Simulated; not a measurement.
## How far is this MgCdSe₂ from the hull?

Computed with an electronic-structure code, DFT PBE, scalar-relativistic, plane waves, PAW. All cells share a 420 eV cutoff and Γ-centred k meshes spaced at most about 0.3 Å⁻¹ (2π included). No spin polarisation.

Formation energies are uncorrected and refer to the elements' standard structures at the same level.

These are static total energies at zero pressure. The reference form of Se is held partly by dispersion forces, which this level lacks.

The competitors are the elements and 15 reference phases of this chemical system (from databases or known types, among them CdSe, CdSe2, Mg15Cd, Mg2Cd, Mg3Cd, Mg5Cd, Mg5Se, Mg7Cd), relaxed at the same level; other known phases may be missing.

The candidate was reached from: NaVS2 type (P-3m1).

```
CELL_PARAMETERS angstrom
3.97468 0.00000 0.00000
-1.98734 3.44217 0.00000
0.00000 0.00000 6.57013
ATOMIC_POSITIONS crystal
Mg 0.00000 0.00000 0.50000
Cd 0.00000 0.00000 0.00000
Se 0.66667 0.33333 0.73888
Se 0.33333 0.66667 0.26112
```

Problem. Is it stable, and against what?

Solution. Not stable. Its formation energy is -0.837 eV/atom. The lowest competing mixture at this composition is this:

```tsv
phase	space group	source	share of atoms	ΔE_f (eV/atom)
CdSe	F-43m (No. 216)	Materials Project	0.5000	-0.633
MgSe	P6_3mc (No. 186)	Materials Project	0.5000	-1.261
```

The mixture lies at -0.947 eV/atom, and the candidate lies 110 meV/atom above it. The candidate matches no cell in the subsets of the Crystallography Open Database and the Materials Project at hand. It is metastable at best. Whether it is a true minimum wasn't tested by phonons.
